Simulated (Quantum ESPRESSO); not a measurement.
# Cd(HO)$_{2}$ (changed cell): field gradients at the nuclei

```xyz
5
Lattice="3.5155 0.0000 0.0000 -1.7578 3.0445 0.0000 0.0000 0.0000 4.6430" Properties=species:S:1:pos:R:3 pbc="T T T"
Cd     0.0000     0.0000     0.0000
H      1.7578     1.0148     2.5981
H      0.0000     2.0297     2.0449
O      1.7578     1.0148     3.5257
O      0.0000     2.0297     1.1172
```
The cell was made here from a computed Materials Project entry: H2 and its equivalents moved by 0.04 Å along (0.00, 0.00, 1.00), space group kept. The parent is Cd(HO)2 in P-3m1; whether this form has been observed was not checked. Stability against distortions was not tested.

Principal values are ordered |Vxx| ≤ |Vyy| ≤ |Vzz|, η = (Vxx − Vyy)/Vzz, and C_Q = eQVzz/h is given by its size. Cores are frozen. Against all-electron runs on small test molecules, this scheme's |Vzz| missed by −3 to +1 % on H, −2 to +6 % on O. Cd had no test against all-electron runs.

Quadrupole moments taken as inputs (sizes, barn, from the tables of PySCF and pymatgen): ²H 0.00286, ¹⁷O 0.0256.

Question: What do the calculations give at each independent site (field gradients by PBE PAW (JTH datasets; density from pw.x of a modified build of Quantum ESPRESSO, gradients reconstructed from it by a script), 30 Ha, k-mesh 7×7×5 through Γ)?

Answer: 
| site | site symmetry | Vzz (10²¹ V/m²) | η_Q | ∣C_Q∣ (MHz) |
|---|---|---|---|---|
| Cd (atom 1) | -3m | 3.97 | 0.00 | – |
| H (atoms 2, 3) | 3m | 5.72 | 0.00 | 0.40 (²H) |
| O (atoms 4, 5) | 3m | 10.10 | 0.00 | 6.25 (¹⁷O) |
